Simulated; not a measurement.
The relaxation started from an entry of Materials Project.

The end point of a relaxation of Ti₂AlC. Space group P6₃/mmc (No. 194), AFLOW prototype ABC2_hP8_194_d_a_f (as in AlCr2C). All values below come from PBEsol (plane waves to 420 eV, PAW, scalar-relativistic).

```cif
data_C2Al2Ti4
_chemical_formula_sum 'Ti4 Al2 C2'
_space_group_name_H-M_alt 'P 1'
_space_group_IT_number 1
_cell_length_a 3.03742
_cell_length_b 3.03742
_cell_length_c 13.63771
_cell_angle_alpha 90.000
_cell_angle_beta 90.000
_cell_angle_gamma 120.000
loop_
_space_group_symop_operation_xyz
  'x, y, z'
loop_
_atom_site_label
_atom_site_type_symbol
_atom_site_fract_x
_atom_site_fract_y
_atom_site_fract_z
_atom_site_occupancy
Ti1 Ti 0.33333 0.66667 0.08332 1
Ti2 Ti 0.66667 0.33333 0.91668 1
Ti3 Ti 0.66667 0.33333 0.58332 1
Ti4 Ti 0.33333 0.66667 0.41668 1
Al1 Al 0.33333 0.66667 0.75000 1
Al2 Al 0.66667 0.33333 0.25000 1
C1 C 0.00000 0.00000 0.00000 1
C2 C 0.00000 0.00000 0.50000 1
```

```yaml
volume_per_atom: 13.62 Å³
density: 4.11 g/cm³
band_gap: no gap (metallic)
Density of states at the Fermi level: about 0.34 states/eV/atom (0.05 eV Fermi–Dirac broadening, 18×18×4 k-mesh)
shortest_distances: C–Ti 2.09 Å; Ti–Ti 2.87 Å; Al–Ti 2.87 Å; Al–Al 3.04 Å
k-mesh: 18×18×4
```

Band energies at high-symmetry points (eV from the Fermi level; labels of this space group; no spin-orbit coupling), from −5 eV up to 1.6 eV:

```tsv
point	energies
Γ	-4.50 -2.35 -2.35 -2.34 -2.34 -2.27 -1.38 0.40 0.71 0.91 0.91 0.93 0.93
M	-5.00 -4.81 -3.31 -3.30 -2.92 -2.82 -2.81 -2.41 -2.40 -2.16 -1.35 -1.31 -0.72 -0.71
K	-3.89 -3.89 -3.81 -3.81 -2.83 -2.64 -2.21 -2.21 -1.87 -1.18 -1.17 -1.17 -0.74 -0.74 -0.20 0.93
A	-4.97 -4.97 -2.35 -2.35 -2.35 -2.35 -1.81 -1.81 0.58 0.58 0.92 0.92 0.92 0.92
L	-4.91 -4.91 -3.30 -3.30 -2.91 -2.91 -2.46 -2.46 -2.41 -2.41 -1.32 -1.32 -0.72 -0.72
H	-3.87 -3.87 -3.82 -3.82 -2.75 -2.75 -2.20 -2.20 -1.57 -1.57 -1.22 -1.22 -0.69 -0.69 0.36 0.36
```

No spin polarisation in the result.

The run could not lose the symmetry of its start; a randomly shaken copy of 8 atoms returns to this structure.
